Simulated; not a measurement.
## Compressing Ba$_{2}$FeMoO$_{6}$: a fit and a missing row

Ba$_{2}$FeMoO$_{6}$, Fm-3m, a = 8.065 Å. The structure is a COD entry; whether it is the stable form wasn't checked. The program: r2SCAN, PAW, 500 eV, Γ-centred 8×8×8 mesh on 10 atoms, Gaussian smearing 0.10 eV; collinear spin, largest moment 3.7 μB. Shape and atoms are relaxed at each volume; pressure is positive in compression.

```tsv
V (Å³/atom)	P (GPa)
11.540	?
11.934	18.73
12.327	11.36
12.721	5.18
13.114	-0.01
13.507	-4.33
13.901	-7.92
14.425	-11.73
```

Problem. Take V0 = 13.114 Å³/atom, count pressures from its P0 = -0.01 GPa, fit the third-order Birch–Murnaghan form to the other rows, and predict the missing pressure.

Solution. With the Eulerian strain f = ½[(V0/V)^(2/3) − 1] and y = (P − P0)/[3f(1 + 2f)^(5/2)], the form is the line y = B0 + 1.5 B0 (B0′ − 4) f. Rows (f, y): 0.03244, 164.6; 0.02106, 162.3; 0.01025, 160.4; -0.00975, 155.1; -0.01905, 152.5; -0.03077, 148.8. Means f = 0.0006967, y = 157.28; Σ(Δf)² = 0.003003, ΣΔfΔy = 0.7484; the slope is their ratio. y = 157.1 + 249.2 f GPa, so B0 = 157.1 GPa and B0′ = 4 + 2 × (249.2)/(3 × 157.1) = 5.06. At V = 11.540, f = 0.04449, y = 168.19 and P = 27.77 GPa. The run gave 27.50 GPa, so the fit is 0.27 GPa too high, a small miss on the scale of the series.

The state reached may not be the lowest one. 

Wall-clock times with 10 atoms in the input, where recorded: r2SCAN relaxation (7 runs), 85 s to 1.8 min each; r2SCAN cell relaxation, 2.1 min. They ran on 2 threads of Intel Xeon Platinum 8488C (Sapphire Rapids). This isn't a like-for-like benchmark. The hosts were shared with other jobs. The program was a development build.
